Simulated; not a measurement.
# Computed properties of FeBiO3

FeBiO3:
```yaml
crystal:
  lattice:
    - [2.78768, 1.60947, 4.66583]
    - [-2.78768, 1.60947, 4.66583]
    - [0.00000, -3.21893, 4.66583]
  atoms:
    - { symbol: Fe, position: [0.02111, 0.02111, 0.02111] }
    - { symbol: Fe, position: [0.52111, 0.52111, 0.52111] }
    - { symbol: Bi, position: [0.73844, 0.73844, 0.73844] }
    - { symbol: Bi, position: [0.23844, 0.23844, 0.23844] }
    - { symbol: O, position: [0.30971, 0.78357, 0.78357] }
    - { symbol: O, position: [0.78357, 0.78357, 0.30971] }
    - { symbol: O, position: [0.78357, 0.30971, 0.78357] }
    - { symbol: O, position: [0.80971, 0.28357, 0.28357] }
    - { symbol: O, position: [0.28357, 0.28357, 0.80971] }
    - { symbol: O, position: [0.28357, 0.80971, 0.28357] }
```
The run is spin-polarised; directions of the spins, atom by atom: ↓ ↑ 0 0 0 0 0 0 0 0.

Space group R3m (No. 160); conventional cell a = b = 5.575 Å, c = 6.999 Å, α = β = 90.00°, γ = 120.00°.

Method: the unnamed program at the PBEsol level (PAW). The cell and atoms are relaxed at this level. Other levels are named where they apply.

### Cell and energy

```yaml
volume_per_atom: 12.56 Å³
density: 8.27 g/cm³
Formation energy from the elements (no fitted shifts): -1.20 eV/atom
```

### Electronic structure

```yaml
band_gap: 0.55 eV (direct)
valence_band_maximum: at T
conduction_band_minimum: at T
electron_effective_mass: 1.3, 1.3, 1.9 mₑ (principal values)
```

### Magnetism

```yaml
magnetic_order: antiferromagnetic
net_moment: 0.00 μB per atom
```

### Mechanics

```yaml
Bulk modulus (Birch–Murnaghan fit): 90.8 GPa
Pressure derivative B′: 5.1
mechanical_stability: unstable (C has a negative eigenvalue)
```

### Dielectric response

```yaml
Electronic dielectric constant ε∞ (DFPT): 13.0 (xx = yy), 10.5 (zz)
Born charges (a third of the trace): Fe +3.99, Bi +4.32, O -2.77 e
```

### Phonons

```yaml
Highest zone-centre frequency (without LO–TO term): 622 cm^-1
zone_centre_stability: unstable, softest mode 150i cm⁻¹
```

The first step of the workflow began from a Materials Project structure, measured or hypothetical; the Crystallography Open Database copy checked does not list it. It is not the phase usual at ambient conditions (space group No. 161). Symmetry was held in the PBEsol relaxation, as lowered by the spin order. The final state is antiferromagnetic, chosen from 5 collinear starts compared on coarse meshes (ties went to the first, and starts can fall back to one state), not a proven ground state. No Hubbard U is applied. Point labels and valley counts follow the cell and symmetry of the run, lower than the named group. The references are the lowest solids computed at this level, not always the standard phases (solids in place of the gases). Scalar-relativistic: spin–orbit coupling is off unless named, which matters more the heavier the elements.

Potentials: the earlier of the program's two PAW sets. The files were generated under PBE; for other functionals the program regenerates the frozen cores, and for LDA and PBEsol the local potential too.
